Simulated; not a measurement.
K$_{2}$O:
```
CELL_PARAMETERS angstrom
      0.00000     3.09150     3.09150
      3.09150     0.00000     3.09150
      3.09150     3.09150     0.00000
ATOMIC_POSITIONS crystal
  K  0.75000 0.75000 0.75000
  K  0.25000 0.25000 0.25000
  O  0.00000 0.00000 0.00000
```

Relaxed with LDA. Special points in fractions of this cell's reciprocal vectors: Γ (0.000, 0.000, 0.000); X (0.500, 0.000, 0.500); U (0.625, 0.250, 0.625); K (0.375, 0.375, 0.750); L (0.500, 0.500, 0.500); W (0.500, 0.250, 0.750).

Q: List the band energies nearest the valence-band maximum at these points for the unnamed program at the LDA level (PAW).

A: In eV from the valence-band maximum; about four levels below and three above (degenerate sets whole), none deeper than 8.9 eV; points with the same levels are listed once.

```
k              below           above
-  -----------------  --------------
Γ  -0.68 -0.68 -0.68  2.01 5.36 5.36
X    -0.88 0.00 0.00  3.17 6.43 6.48
U  -0.60 -0.14 -0.08  3.36 6.37 6.89
L  -0.49 -0.28 -0.28  4.11 6.69 6.69
W  -0.39 -0.39 -0.02  3.40 6.39 6.39
```

Space group Fm-3m (anti-fluorite). The LDA relaxation kept the symmetry of its start; phonons on a q-mesh show no instability.

Potentials: the later of the program's two PAW sets.
